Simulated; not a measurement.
SnGe3 (P-4m2), relaxed with PBE (plane waves, PAW): a = b = 4.233 Å, c = 6.015 Å, α = β = γ = 90.00°.

- ΔH_f (eV/atom): 0.04
- B₀ by P(V) fit (GPa): 50.6

Task: The same phase is relaxed and computed with PBEsol in the same code. What are the cell and these values now?

Result: a = b = 4.166 Å, c = 5.919 Å, α = β = γ = 90.00°.

* **ΔH_f (eV/atom)**: 0.05
* **B₀ by P(V) fit (GPa)**: 58.1

Typed or built starts, not in the databases checked: SnGe3, P-4m2 (Ge on 2g, Ge on 1a, Sn on 1c). All cells were relaxed under the symmetry of their starts (and spin orders); stability against distortions was not tested throughout. Scalar-relativistic: spin–orbit coupling is off unless named, which matters more the heavier the elements.

Potentials: the earlier of the program's two PAW sets. The files were generated under PBE; for other functionals the program regenerates the frozen cores, and for LDA and PBEsol the local potential too.

The program is a plane-wave DFT code.

Formation energies count from the lowest solids of the elements computed at the same level, not from gases.
